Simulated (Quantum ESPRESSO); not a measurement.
## Mg(BC)2: field gradients at the nuclei

```
MgB2C2
1.0
    4.61477     0.00000     0.00000
    0.00000     7.17887     0.00000
    0.00000     0.00000     2.76530
Mg B C
2 4 4
Direct
  0.50000   0.50000   0.50000
  0.00000   0.00000   0.00000
  0.88345   0.72963   0.50000
  0.11655   0.27037   0.50000
  0.38345   0.77037   0.00000
  0.61655   0.22963   0.00000
  0.78548   0.22034   0.50000
  0.21452   0.77966   0.50000
  0.28548   0.27966   0.00000
  0.71452   0.72034   0.00000
```
Geometry: a computed entry of the Materials Project; it was not checked against measured cells. It is Mg(BC)2 in Pnnm; whether this form has been observed was not checked. Stability against distortions was not tested. Forces on the atoms reach 0.12 eV/Å at this level.

Convention: |Vzz| is the largest principal value, η_Q = (Vxx − Vyy)/Vzz, |C_Q| = |eQVzz/h|. Cores are frozen. Against all-electron runs on small test molecules, this scheme's |Vzz| missed by +19 % on B, +9 % on C. Mg had no test against all-electron runs. Static lattice: thermal averaging is not included.

Quadrupole moments taken as inputs (sizes, barn, from the tables of PySCF and pymatgen): ²⁵Mg 0.199, ¹¹B 0.0406.

### Question
What do the calculations give at each independent site (field gradients by the PAW reconstruction of the field gradient on a scalar-relativistic PBE ground state (a modified build of Quantum ESPRESSO, JTH datasets), 20 Ha, k-mesh 5×3×8 through Γ)?

### Answer
```tsv
site	site symmetry	Vzz (10²¹ V/m²)	η_Q	∣C_Q∣ (MHz)
Mg (atoms 1, 2)	2/m	1.33	0.48	6.41 (²⁵Mg)
B (atoms 3, 4, 5, 6)	m	3.59	0.01	3.52 (¹¹B)
C (atoms 7, 8, 9, 10)	m	2.78	0.03	–
```
